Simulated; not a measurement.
RbCl (rock salt, Fm-3m) at seven volumes, r²SCAN in a plane-wave PAW code, scaled uniformly. One row is withheld.

```json
[
 {"V (Å³/atom)": "32.923", "P (GPa)": "2.00", "gap on the k-mesh (eV)": "5.87"},
 {"V (Å³/atom)": "34.009", "P (GPa)": "1.21", "gap on the k-mesh (eV)": "5.76"},
 {"V (Å³/atom)": "35.094", "P (GPa)": "?", "gap on the k-mesh (eV)": "?"},
 {"V (Å³/atom)": "36.180", "P (GPa)": "0.00", "gap on the k-mesh (eV)": "5.55"},
 {"V (Å³/atom)": "37.265", "P (GPa)": "-0.46", "gap on the k-mesh (eV)": "5.46"},
 {"V (Å³/atom)": "38.350", "P (GPa)": "-0.84", "gap on the k-mesh (eV)": "5.37"},
 {"V (Å³/atom)": "39.436", "P (GPa)": "-1.16", "gap on the k-mesh (eV)": "5.29"}
]
```

### Question
Fit the shown pressures and predict the withheld one.

### Answer
P = (3/2)B₀(x^(7/2) − x^(5/2))[1 + (3/4)(B′ − 4)(x − 1)] with x = (V₀/V)^(2/3). Least squares on the six rows gives V₀ = 36.180 Å³/atom, B₀ = 16.7 GPa, B′ = 5.04. At V = 35.094, x = 1.0205 and P = 0.55 GPa. The run itself gave 0.55 GPa.

### Question
Do the same for the gap.

### Answer
A parabola in y = ln(V/V₀) gives E_g = 5.55 + (-3.2)y + (2)y² eV; at y = -0.0305 that is 5.65 eV. The run gave 5.65 eV.

The r²SCAN relaxation kept the symmetry of its start; phonons on a q-mesh show no instability. Spin–orbit coupling is left out wherever it is not named.

Potentials: the later of the program's two PAW sets.
